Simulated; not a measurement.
GaS in space group P6_3/mmc (No. 194; Ga on 4f, S on 4f), DFT-r²SCAN with PAW potentials, all energies at zero smearing, with the estimated change up to a 700 eV cutoff added, with one set of potentials and settings (totals compare only within such a set). Cell of 8 atoms (4 Ga, 4 S): -18790.566 eV.

```tsv
element	reference phase	E (eV/atom)
Ga	Cmce, 4 atoms in the cell	-3790.2689
S	P2/c, 32 atoms in the cell	-905.8156
```

Formation energy per atom, worked out: (-18790.566 − 4×(-3790.2689) − 4×(-905.8156))/8 = -0.779 eV/atom (-75 kJ per mol of atoms), at 0 K, without zero-point energy or fitted corrections.

The r²SCAN relaxation kept the symmetry of its start. A crystal of weakly bound layers computed without a dispersion correction: the cell and the soft elastic constants depend strongly on that. The references are the lowest solids computed at this level, not always the standard phases.

Potentials: the later of the program's two PAW sets.
